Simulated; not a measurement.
Values for one crystal, relaxed and computed with plane-wave PAW r²SCAN; other levels are named.

| Item | Value |
|---|---|
| Volume per atom | 11.50 Å³ |
| Band gap | 4.95 eV (indirect) |
| Bulk modulus (Birch–Murnaghan fit) | 167 GPa |
| Electronic dielectric constant ε∞ (DFPT) | 3.45 (xx), 3.37 (yy), 3.19 (zz) |
| Valence-band maximum | at Γ |
| Highest zone-centre frequency (without LO–TO term) | 34.76 THz |
| Electron effective mass | 1.7, 2.0, 2.4 mₑ (principal values) |

Q: Which compound is it?
(A) TeO2, P4_12_12 (Te on 4a, O on 8b)
(B) RhI3, C2/m (Rh on 4g, I on 8j, I on 4i)
(C) Sc2Si2O7, C2/m (Pearson symbol mS22)
(D) In2O3, corundum

A: C, Sc2Si2O7, C2/m (Pearson symbol mS22)

The first step of the workflow began from a Materials Project structure, measured or hypothetical; the Crystallography Open Database files this formula in space group No. 12, but the cells were not matched. Its standing as an ambient phase is unchecked. Symmetry was held in the r²SCAN relaxation; its stability against distortions is not shown here. The run is not spin-polarised.

Potentials: the later of the program's two PAW sets.
